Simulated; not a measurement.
Calculated with an electronic-structure code: ThB2Ru3, relaxation

Input:

```yaml
crystal:
  lattice:
    - [5.615064, 0.0, 0.0]
    - [-2.807532, 4.862789, 0.0]
    - [0.0, 0.0, 3.118351]
  atoms:
    - { symbol: Ru, position: [0.5, 0.0, 0.5], spin: 2, spin_axis: [0.0, 0.0, 1.0] }
    - { symbol: Ru, position: [0.5, 0.5, 0.5], spin: 2, spin_axis: [0.0, 0.0, 1.0] }
    - { symbol: Ru, position: [0.0, 0.5, 0.5], spin: 2, spin_axis: [0.0, 0.0, 1.0] }
    - { symbol: B, position: [0.3333, 0.6667, 0.0] }
    - { symbol: B, position: [0.6666, 0.3333, 0.0] }
    - { symbol: Th, position: [0.0, 0.0, 0.0] }
  symmetry: { tolerance: 0.0003 }
kpoints:
  mp_grid: { grid: [4, 4, 7], shift: [0, 0, 0] }
magnetization:
  noncollinear: true
  spin_orbit: true
scf:
  occupations: { method: fermi_dirac }
  lower_state_search: "off"
hamiltonian:
  pseudopotentials: { kind: paw_fr }
  xc: r2scan
basis:
  ecutwfc: 500
  fft_grid_basis: typed
relax:
  max_steps: 60
  cell: { p_target: 0.0 }
  f_tol: 0.03
output:
  forces: true
  stress: true
  eigenvalues: true
  bader: true
  populations: true
  elf: true
  write_potential: true
  volumetric_format: npy
  dos:
    e_range: [-12, 8]
    de: 0.05
    projected: { site_lists: { B: [B], Ru: [Ru], Th: [Th] } }
    method: { smearing: { sigma: 0.1, scheme: gaussian } }
checkpoint:
  read: saved_state
```

Launch command:

```bash
dft run input.yaml --threads 2 --pin off --max-ram 3584MiB --backend cpu --events-out ev --progress --plain --runs-dir out
```

Origin of the cell: a database entry, scaled a little.

The smearing width isn't typed, so it takes its default of 0.1 eV.

The saved state is a converged single point of the same cell.

Steps («new basis» is an SCF on plane waves selected anew at the same cell):

```
step  ΔF (meV/atom)  max force component (eV/Å)  P (GPa)  volume (Å³)  SCF iterations   step was
   1            0.0                       0.000   -10.56        85.15              14   accepted
   2           14.0                       0.000    13.41        77.40              13   rejected
   3          -23.6                       0.000    -1.44        81.61              15   accepted
   4          -24.0                       0.000     0.11        81.08              10   accepted
   5          -24.0                       0.000     0.00        81.12               8   accepted
   6          -23.7                       0.000    -0.02        81.12               6  new basis
```

Step 1, with forces in eV/Å:

```xyz
6
Lattice="5.615 0.000 0.000 -2.808 4.863 0.000 0.000 0.000 3.118" Properties=species:S:1:pos:R:3:forces:R:3 pbc="T T T" step=1
Ru    2.808    0.000    1.559    0.000    0.000    0.000
Ru    1.404    2.431    1.559    0.000    0.000    0.000
Ru   -1.404    2.431    1.559    0.000    0.000    0.000
B     0.000    3.242    0.000    0.000    0.000    0.000
B     2.808    1.621    0.000    0.000    0.000    0.000
Th    0.000    0.000    0.000    0.000    0.000    0.000
```

Step 3, with forces in eV/Å:

```xyz
6
Lattice="5.522 0.000 0.000 -2.761 4.782 0.000 0.000 0.000 3.091" Properties=species:S:1:pos:R:3:forces:R:3 pbc="T T T" step=3
Ru    2.761    0.000    1.545    0.000    0.000    0.000
Ru    1.380    2.391    1.545    0.000    0.000    0.000
Ru   -1.380    2.391    1.545    0.000    0.000    0.000
B     0.000    3.188    0.000    0.000    0.000    0.000
B     2.761    1.594    0.000    0.000    0.000    0.000
Th    0.000    0.000    0.000    0.000    0.000    0.000
```

Step 4, with forces in eV/Å:

```xyz
6
Lattice="5.510 0.000 0.000 -2.755 4.772 0.000 0.000 0.000 3.084" Properties=species:S:1:pos:R:3:forces:R:3 pbc="T T T" step=4
Ru    2.755    0.000    1.542    0.000    0.000    0.000
Ru    1.378    2.386    1.542    0.000    0.000    0.000
Ru   -1.378    2.386    1.542    0.000    0.000    0.000
B     0.000    3.181    0.000    0.000    0.000    0.000
B     2.755    1.591    0.000    0.000    0.000    0.000
Th    0.000    0.000    0.000    0.000    0.000    0.000
```

Step 6, with forces in eV/Å:

```xyz
6
Lattice="5.512 0.000 0.000 -2.756 4.773 0.000 0.000 0.000 3.083" Properties=species:S:1:pos:R:3:forces:R:3 pbc="T T T" step=6
Ru    2.756    0.000    1.542    0.000    0.000    0.000
Ru    1.378    2.387    1.542    0.000    0.000    0.000
Ru   -1.378    2.387    1.542    0.000    0.000    0.000
B     0.000    3.182    0.000    0.000    0.000    0.000
B     2.756    1.591    0.000    0.000    0.000    0.000
Th    0.000    0.000    0.000    0.000    0.000    0.000
```

- Free energy lowered by: 23.7 meV/atom
- Volume change: -4.73 %
- Final pressure: -0.02 GPa
- Relaxation steps listed: 6
- Formation energy (elements under the same functional, gases as molecules, uncorrected): -0.545 eV/atom
- Gap on the mesh: none (metal)

Caveats: a starting moment was lost; no moments, though an odd count or open d shells may carry them; the k mesh is coarse if the cell is a metal; the relaxation held the start's symmetry, so the end may be a saddle point.

It ran for 670 s of wall time on 2 CPU thread(s) of a shared host, from a saved density.
